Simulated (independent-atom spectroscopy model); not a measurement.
## X-ray reflectivity of Ni / GaAs

Calculated: specular X-ray reflectivity by Parratt recursion with Névot-Croce roughness and Henke factors; no beam divergence or background; θ is the grazing angle of incidence, not 2θ. Photon energy 6930.3 eV; layers from the top.

| layer | density (g/cm³) | thickness (nm) | roughness of its top (nm) |
| --- | --- | --- | --- |
| Ni | 7.66 | 7.21 | 0.36 |
| GaAs | 5.32 | substrate | 0.89 |

```
θ (°)  log₁₀ R
  0.1    -0.01
 0.15    -0.01
  0.2    -0.01
 0.25    -0.02
  0.3    -0.02
 0.35    -0.05
  0.4    -0.26
 0.45    -0.47
  0.5    -0.69
 0.55    -0.93
  0.6    -1.20
 0.65    -1.49
  0.7    -1.81
 0.75    -2.12
  0.8    -2.39
 0.85    -2.53
  0.9    -2.56
 0.95    -2.56
    1    -2.56
 1.05    -2.60
  1.1    -2.66
 1.15    -2.74
  1.2    -2.85
 1.25    -2.98
  1.3    -3.12
 1.35    -3.27
  1.4    -3.40
 1.45    -3.51
  1.5    -3.58
 1.55    -3.62
  1.6    -3.65
 1.65    -3.68
  1.7    -3.72
 1.75    -3.76
  1.8    -3.82
 1.85    -3.89
  1.9    -3.97
 1.95    -4.05
    2    -4.13
 2.05    -4.21
```

The reflectivity stays below one half from 0.45° on. Away from its ends the grid shows no minima deeper than 0.02 in log₁₀ R, and log₁₀ R is -4.2 at 2.05°.
